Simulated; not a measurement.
**Frozen-phonon scan for MoP (WC type, space group P-6m2)**

MoP (WC type, space group P-6m2)

```xyz
4
Lattice="6.4816 0.0000 0.0000 -1.6204 2.8066 0.0000 3.2408 0.0000 3.1954" Properties=species:S:1:pos:R:3 pbc="T T T"
Mo     6.4816     0.0000     0.0000
Mo     1.6204     2.8066     0.0000
P      1.6204     0.9355     1.5977
P      4.8612     0.9355     1.5977
```

A phonon eigenvector at L = (0.5, 0.0, 0.5) is frozen into this cell: atom i moves by Q times the vector below, so Q is the largest atomic displacement, in Å. The cell is held. (q is in reciprocal vectors of the primitive cell; the cell shown is doubled to hold the pattern.)

| atom | x | y | z |
|---|---|---|---|
| Mo1 | -0.866 | -0.500 | 0.000 |
| Mo2 | 0.866 | 0.500 | 0.000 |
| P3 | 0.000 | 0.000 | -0.734 |
| P4 | 0.000 | 0.000 | 0.734 |

Computed with PBE (plane waves to 420 eV, PAW, scalar-relativistic). k mesh 16×16×16 (Γ-centred), Fermi-Dirac smearing 0.05 eV. The energy includes the smearing's −TS. Compression counts positive. With partly filled bands, energies and forces of such displacements shift with the k mesh and the smearing. MoP is run without spin polarisation. MoP was relaxed with its symmetry unable to fall. ΔE is measured from the undisplaced structure.

| Q (Å) | ΔE (eV/cell) | −dE/dQ from forces (eV/Å) | P (GPa) |
|---|---|---|---|
| -0.180 | 0.416 | 4.633 | 2.0 |
| -0.150 | 0.287 | 3.905 | 1.4 |
| -0.120 | 0.182 | 3.105 | 0.9 |
| -0.090 | 0.101 | 2.288 | 0.5 |
| -0.060 | 0.045 | 1.500 | 0.2 |
| -0.030 | 0.011 | 0.740 | 0.0 |
| 0.000 | 0.000 | 0.000 | 0.0 |
| 0.030 | 0.011 | -0.740 | 0.0 |
| 0.060 | 0.045 | -1.500 | 0.2 |
| 0.090 | 0.101 | -2.288 | 0.5 |
| 0.120 | 0.182 | -3.105 | 0.9 |
| 0.150 | 0.287 | -3.905 | 1.4 |
| 0.180 | 0.416 | -4.633 | 2.0 |

What the scan shows:

```
Property                                                                                                             Result
-----------------------------------------------------------  --------------------------------------------------------------
Energy at Q = 0.180 Å                                                                                          416 meV/cell
Space group of the distorted cell                                                         Imm2 (No. 44), lowered from P-6m2
Symmetry of the curve                                                                         even: the same for both signs
Shape of the curve                                           a single well with its minimum at or next to zero displacement
Harmonic wavenumber from the curvature (finite differences)                                                        172 cm⁻¹
Wavenumber by perturbation theory (DFPT, on another k mesh)                                                        170 cm⁻¹
```

(A displaced cell: forces are minus the slopes of the energy, force constants its curvatures, and phonons follow from these.)
